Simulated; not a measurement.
# PaSb in the WC-type structure

Method: PBEsol, scalar-relativistic; collinear spin; PAW, 420 eV, 10×10×8 k-mesh, Gaussian smearing of 0.05 eV. The datasets are the program's generated set soft_2.

```cif
data_structure
_symmetry_space_group_name_H-M 'P 1'
_symmetry_Int_Tables_number 1
_cell_length_a 3.8739
_cell_length_b 3.8739
_cell_length_c 4.2332
_cell_angle_alpha 90.000
_cell_angle_beta 90.000
_cell_angle_gamma 120.000
_cell_volume 55.02
loop_
_atom_site_label
_atom_site_type_symbol
_atom_site_fract_x
_atom_site_fract_y
_atom_site_fract_z
_atom_site_occupancy
Pa1 Pa 0.00000 0.00000 0.00000 1
Sb1 Sb 0.66667 0.33333 0.50000 1
```

This is a trial structure: such lanthanide and actinide compounds mostly take the rock-salt structure.

Magnetic state: ferromagnetic, site spin moments Pa 0.23 μB.

The cell above was scaled in volume, and shape and atoms were relaxed at each volume within its symmetry. Energies are counted from the cell above.

The cell is relaxed to zero pressure at this level.

```tsv
V (Å³/atom)	ΔE (meV/atom)	P (GPa)	largest moment (μB)
26.41	10.8	3.4	0.10
26.96	2.6	1.6	0.15
27.51	0.0	0.0	0.23
28.06	2.6	-1.5	0.28
28.61	10.0	-2.9	0.32
```

Task: What do the points give for the equilibrium volume, the bulk modulus and its pressure derivative (third-order Birch–Murnaghan)?

Result: V0 = 27.50 Å³/atom, B0 = 76 GPa, B0′ = 3.1.

B0·V0 = 75.8 GPa × 27.50 Å³ = 13.02 eV/atom sets the scale: near the minimum ΔE ≈ ½ B0 V0 x², with x = V/V0 − 1, and a pressure of 0.8 GPa squeezes the volume by about 1 %. At the ends of the curve: x = −4.0 % predicts 10.3 meV/atom and the run gives 10.8; x = +4.0 % predicts 10.5 meV/atom and the run gives 10.0. The lopsidedness is anharmonic: atoms resist being pushed together more than being pulled apart.

The moment grows with the volume: wider spacing narrows the bands, and exchange then polarises them more fully.

For elements this heavy, spin–orbit coupling would shift levels and gaps; it isn't included here. The run wasn't fully tested for a lower electronic state. Site moments are of spin, integrated over atomic spheres. The run is a metal.

Time and hardware: 5 of the runs behind this (inputs of 2 atoms) needed 24 to 37 s of wall time each (median 25 s), on 4 threads of Intel Xeon Platinum 8259CL (Skylake/Cascade Lake), where recorded. Some hosts were shared with other jobs. The program was a development build.
